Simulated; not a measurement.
**Na2PtCl6: relaxation**

input.yaml:

```yaml
crystal:
  lattice:
    - [0.0, 4.640324, 4.640324]
    - [4.640324, 0.0, 4.640324]
    - [4.640324, 4.640324, 0.0]
  atoms:
    - { symbol: Pt, position: [0.0, 0.0, 0.0] }
    - { symbol: Na, position: [0.25, 0.25, 0.25] }
    - { symbol: Na, position: [0.75, 0.75, 0.75] }
    - { symbol: Cl, position: [0.7437, 0.2563, 0.2563] }
    - { symbol: Cl, position: [0.2563, 0.7437, 0.2563] }
    - { symbol: Cl, position: [0.2563, 0.7437, 0.7437] }
    - { symbol: Cl, position: [0.7437, 0.2563, 0.7437] }
    - { symbol: Cl, position: [0.2563, 0.2563, 0.7437] }
    - { symbol: Cl, position: [0.7437, 0.7437, 0.2563] }
  symmetry: { tolerance: 0.0003 }
kpoints:
  mp_grid: { grid: [5, 5, 5], shift: [0, 0, 0] }
magnetization:
  spin_polarized: false
scf:
  occupations: { method: fermi_dirac }
  lower_state_search: "off"
hamiltonian:
  pseudopotentials: { kind: paw }
  xc: r2scan
basis:
  ecutwfc: 500
  fft_grid_basis: typed
relax:
  max_steps: 80
output:
  forces: true
  stress: true
  eigenvalues: true
  bader: true
  populations: true
  elf: true
  write_potential: true
  volumetric_format: npy
  dos:
    e_range: [-12, 8]
    de: 0.05
    projected: { site_lists: { Cl: [Cl], Na: [Na], Pt: [Pt] } }
  write_density: true
checkpoint:
  read: saved_state
```

Launch command:

```bash
dft run input.yaml --threads 2 --pin off --max-ram 3584MiB --backend cpu --events-out ev --progress --plain --runs-dir out
```

Origin of the cell: a known structure type with other elements, at an estimated volume, so it need not be a known compound.

The smearing width isn't typed, so it takes its default of 0.1 eV.

The saved state is a converged single point of the same cell.

Steps:

```json
{"step": "1", "ΔF (meV/atom)": "0.0", "max force component (eV/Å)": "1.312", "SCF iterations": "6", "step was": "accepted"}
{"step": "2", "ΔF (meV/atom)": "-20.3", "max force component (eV/Å)": "0.980", "SCF iterations": "6", "step was": "accepted"}
{"step": "3", "ΔF (meV/atom)": "-34.9", "max force component (eV/Å)": "0.047", "SCF iterations": "6", "step was": "accepted"}
{"step": "4", "ΔF (meV/atom)": "-34.9", "max force component (eV/Å)": "0.046", "SCF iterations": "3", "step was": "accepted"}
{"step": "5", "ΔF (meV/atom)": "-34.9", "max force component (eV/Å)": "0.000", "SCF iterations": "5", "step was": "accepted"}
{"step": "6", "ΔF (meV/atom)": "-34.9", "max force component (eV/Å)": "0.001", "SCF iterations": "2", "step was": "accepted"}
```

Before:

Space group Fm-3m (No. 225); the run's cell has a = 6.562 Å, b = 6.562 Å, c = 6.562 Å, α = 60.00°, β = 60.00°, γ = 60.00°. Shortest distances: Cl–Pt 2.38 Å, Cl–Cl 3.20 Å, Cl–Na 3.28 Å.

The relaxed structure.

Space group Fm-3m (No. 225); the run's cell has a = 6.562 Å, b = 6.562 Å, c = 6.562 Å, α = 60.00°, β = 60.00°, γ = 60.00°. Shortest distances: Cl–Pt 2.30 Å, Cl–Cl 3.26 Å, Cl–Na 3.28 Å.

```yaml
crystal:
  lattice:
    - [0.00000, 4.64032, 4.64032]
    - [4.64032, 0.00000, 4.64032]
    - [4.64032, 4.64032, 0.00000]
  atoms:
    - { symbol: Pt, position: [0.00000, 0.00000, 0.00000] }
    - { symbol: Na, position: [0.25000, 0.25000, 0.25000] }
    - { symbol: Na, position: [0.75000, 0.75000, 0.75000] }
    - { symbol: Cl, position: [0.75196, 0.24804, 0.24804] }
    - { symbol: Cl, position: [0.24804, 0.75196, 0.24804] }
    - { symbol: Cl, position: [0.24804, 0.75196, 0.75196] }
    - { symbol: Cl, position: [0.75196, 0.24804, 0.75196] }
    - { symbol: Cl, position: [0.24804, 0.24804, 0.75196] }
    - { symbol: Cl, position: [0.75196, 0.75196, 0.24804] }
```

```yaml
Free_energy_lowered_by: 34.9 meV/atom
Final_pressure: 2.88 GPa
Relaxation_steps_listed: 6
Gap_on_the_mesh: 1.94 eV
```

Caveats: no spin-orbit coupling, though heavy elements are present; the SCF threshold is looser than advised for a stress; the relaxation held the start's symmetry, so the end may be a saddle point.

The run took 67 s on 2 threads of Arm Neoverse V1, with other jobs on the host, peak memory 1 GiB, from a saved density.
